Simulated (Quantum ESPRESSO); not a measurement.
Field gradients of N$_{2}$ from the PAW reconstruction of the field gradient on a scalar-relativistic PBE ground state (a modified build of Quantum ESPRESSO, JTH datasets). The input of pw.x:

```
&CONTROL
  calculation = 'scf'
  prefix = 'x'
  pseudo_dir = './pseudo'
  outdir = './out'
  tprnfor = .true.
/
&SYSTEM
  ibrav = 0
  nat = 8
  ntyp = 1
  ecutwfc = 50
  ecutrho = 200
  occupations = 'fixed'
  nbnd = 24
/
&ELECTRONS
  conv_thr = 1e-11
/
ATOMIC_SPECIES
N 14.007 N.GGA_PBE-JTH.UPF
CELL_PARAMETERS angstrom
    5.815100000000     0.000000000000     0.000000000000
    0.000000000000     5.815100000000     0.000000000000
    0.000000000000     0.000000000000     5.815100000000
ATOMIC_POSITIONS crystal
N      0.063900000000     0.063900000000     0.063900000000
N      0.436100000000     0.936100000000     0.563900000000
N      0.563900000000     0.436100000000     0.936100000000
N      0.936100000000     0.563900000000     0.436100000000
N      0.950168613437     0.950168613437     0.950168613437
N      0.549831386563     0.049831386563     0.450168613437
N      0.450168613437     0.549831386563     0.049831386563
N      0.049831386563     0.450168613437     0.549831386563
K_POINTS automatic
4 4 4 0 0 0
```
The cell was made here from a computed Materials Project entry: N5 and its equivalents moved by 0.04 Å along (-0.58, -0.58, -0.58), space group kept. The parent is N2 in P2₁3; whether this form has been observed was not checked. Stability against distortions was not tested.

Vzz is the sum of three terms, each taken along its main axis: the smooth valence density, the ions (nucleus and frozen core) with the augmentation charges of all other spheres, and the all-electron minus smooth density in the atom's own sphere. The split hangs on the datasets.  Cores are frozen. Against all-electron runs on small test molecules, this scheme's |Vzz| missed by under 1 % on N.

```json
[
 {"site": "N1 (atoms 1, 2, 3, 4)", "smooth valence density": "-1.374", "ions and other spheres": "0.947", "own sphere": "[?]", "Vzz (a.u.)": "[?]"},
 {"site": "N2 (atoms 5, 6, 7, 8)", "smooth valence density": "-1.373", "ions and other spheres": "0.945", "own sphere": "[?]", "Vzz (a.u.)": "[?]"}
]
```

Problem. What belongs in the gaps?

Solution. 
- N1 (atoms 1, 2, 3, 4), own sphere: -0.691
- N1 (atoms 1, 2, 3, 4), Vzz (a.u.): -1.117
- N2 (atoms 5, 6, 7, 8), own sphere: -0.692
- N2 (atoms 5, 6, 7, 8), Vzz (a.u.): -1.119
